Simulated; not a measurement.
# PaTe (CsCl-type structure)

Method: PBE+U (U_eff = 3 eV on Pa 5f), scalar-relativistic; collinear spin; PAW, 420 eV, 8×8×8 k-mesh, Gaussian smearing of 0.05 eV. The datasets are the program's generated set soft_2.

```cif
data_structure
_symmetry_space_group_name_H-M 'Pm-3m'
_symmetry_Int_Tables_number 221
_cell_length_a 3.8240
_cell_length_b 3.8240
_cell_length_c 3.8240
_cell_angle_alpha 90.000
_cell_angle_beta 90.000
_cell_angle_gamma 90.000
_cell_volume 55.92
loop_
_atom_site_label
_atom_site_type_symbol
_atom_site_symmetry_multiplicity
_atom_site_Wyckoff_symbol
_atom_site_fract_x
_atom_site_fract_y
_atom_site_fract_z
_atom_site_occupancy
Pa1 Pa 1 a 0.00000 0.00000 0.00000 1
Te1 Te 1 b 0.50000 0.50000 0.50000 1
```

This is a trial structure: such lanthanide and actinide compounds mostly take the rock-salt structure.

Magnetic state: ferromagnetic, site spin moments Pa 1.03 μB.

Q: Which orbitals carry the states at the Fermi level, and how many states are there?

A: Within 0.1 eV of it: Pa 6d 55 %, Pa 5f 30 %, Pa 7s 10 % (shares among the projected shells). The density of states at the Fermi level is about 0.88 states/eV per cell, averaged over 0.3 eV.

Density of states (tetrahedra, averaged over 0.3 eV; states/eV per cell of 2 atoms; energy in eV from the Fermi level):

```
E (eV)   DOS
 -6.70   0.0
 -6.40   0.1
 -6.10   0.3
 -5.80   0.6
 -5.50   1.2
 -5.20   2.3
 -4.90   2.1
 -4.60   1.4
 -4.30   1.3
 -4.00   1.5
 -3.70   1.4
 -3.40   1.3
 -3.10   1.3
 -2.80   1.8
 -2.50   2.6
 -2.20   1.4
 -1.90   2.8
 -1.60   0.4
 -1.30   0.9
 -1.00   1.6
 -0.70   1.8
 -0.40   1.2
 -0.10   0.9
  0.20   1.1
  0.50   2.3
  0.80   5.2
  1.10   8.8
  1.40  10.5
  1.70   9.2
  2.00   8.6
  2.30   4.5
  2.60   3.7
  2.90   2.1
  3.20   1.3
  3.50   1.4
  3.80   1.5
  4.10   2.0
```

With a Hubbard U or exact exchange the result depends on the state in which the open shell ends, and a lower one can't be excluded. Scalar-relativistic only: spin–orbit splittings of the heavy atoms' levels are missing. The order of the orbitals lowers the symmetry, along an axis that is one of several equivalent ones. Site moments are of spin, integrated over atomic spheres. A U this large suits insulating oxides and halides; in metallic or weakly ionic compounds it tends to overlocalise the f shell and to swell the cell, often by several per cent. Moments, order and f weight that it makes in a metal aren't predictions. No antiparallel order was tried.

Cost: a run of the calculation behind this (2 atoms in its input, 2 SCF iterations) took 3.2 min on 2 threads (processor not recorded). The program was a development build.
